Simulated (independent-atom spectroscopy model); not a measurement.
Simulated: specular X-ray reflectivity by Parratt recursion with Névot-Croce roughness and Henke factors; no beam divergence or background; θ is the grazing angle of incidence, not 2θ. Photon energy 8047.8 eV (λ = 1.5406 Å).

Problem. A film of Ir lies on Al₂O₃ (density 3.95 g/cm³, roughness 0.78 nm). What thickness, density and surface roughness give this curve?

| θ (°) | log₁₀ R |
| --- | --- |
| 0.1 | -0.02 |
| 0.15 | -0.03 |
| 0.2 | -0.04 |
| 0.25 | -0.05 |
| 0.3 | -0.06 |
| 0.35 | -0.07 |
| 0.4 | -0.10 |
| 0.45 | -0.13 |
| 0.5 | -0.19 |
| 0.55 | -0.35 |
| 0.6 | -0.99 |
| 0.65 | -1.01 |
| 0.7 | -1.35 |
| 0.75 | -2.20 |
| 0.8 | -1.73 |
| 0.85 | -1.81 |
| 0.9 | -2.49 |
| 0.95 | -2.99 |
| 1 | -2.41 |
| 1.05 | -2.48 |
| 1.1 | -3.08 |
| 1.15 | -4.24 |
| 1.2 | -3.19 |
| 1.25 | -3.09 |
| 1.3 | -3.45 |
| 1.35 | -4.73 |
| 1.4 | -4.23 |
| 1.45 | -3.79 |
| 1.5 | -3.90 |
| 1.55 | -4.48 |
| 1.6 | -6.26 |
| 1.65 | -4.70 |
| 1.7 | -4.51 |
| 1.75 | -4.76 |
| 1.8 | -5.51 |
| 1.85 | -6.01 |
| 1.9 | -5.35 |
| 1.95 | -5.31 |
| 2 | -5.64 |
| 2.05 | -6.40 |
| 2.1 | -6.44 |
| 2.15 | -6.10 |
| 2.2 | -6.16 |
| 2.25 | -6.53 |
| 2.3 | -7.13 |
| 2.35 | -7.08 |
| 2.4 | -6.92 |
| 2.45 | -7.05 |
| 2.5 | -7.42 |
| 2.55 | -7.85 |

Solution. The curve was made with thickness 17.7 nm, density 19.32 g/cm³ and roughness 0.94 nm. In a fit the fringe spacing fixes the thickness, the fringe contrast, and the critical angle where the film's is the higher one, the density, and the decay at high angle the roughness. Three successive clear minima on this grid, from 1.85° to 2.3°, give λ/(2Δsin θ) ≈ 20 nm without a refraction correction.
